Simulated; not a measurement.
# Property card for two-dimensional Nb2OSTe

Nb$_{2}$OSTe:
```xyz
5
Lattice="4.1303 0.0000 0.0000 0.0000 4.1303 0.0000 0.0000 0.0000 33.0000" Properties=species:S:1:pos:R:3 pbc="T T F"
O      0.0000     0.0000    17.0553
Nb     0.0000     2.0652    16.7049
Nb     2.0652     0.0000    16.7049
Te     2.0652     2.0652    14.7029
S      2.0652     2.0652    18.2971
```
The run is spin-polarised; directions of the spins, atom by atom: 0 ↑ ↓ 0 0.
The layer is periodic in x and y and isolated along z.

Method: plane-wave PAW r²SCAN+D4. Lattice and atoms are relaxed at this level; other levels are named.

**Structure**

- In-plane lattice = a = 4.130 Å
- Distance between the outermost nuclei = 3.59 Å

**Electronic structure**

- Electronic character: metallic
- Work function: 5.40 from the upper, 4.40 eV from the lower vacuum level
- Step of the vacuum level across the layer: 0.99 eV

**Magnetism**

* **Magnetic order**: antiferromagnetic
* **Net moment**: 0.00 μB per atom

Space group P4mm (V2Se2O-type). The layer was typed in or built on a layer type; whether it exists free-standing was not checked. The cell was relaxed with r²SCAN+D4 under the symmetry of its start, as lowered by the spin order; its stability against distortions is not shown here. Spin order of the final state: antiferromagnetic, chosen from 2 collinear starts compared on coarse meshes (ties went to the first, and starts can fall back to one state), not a proven ground state. Other orbital occupations within this spin state were not tried. No Hubbard U is applied. Scalar-relativistic: spin–orbit coupling is off unless named, which matters more the heavier the elements.

Potentials: the later of the program's two PAW sets.
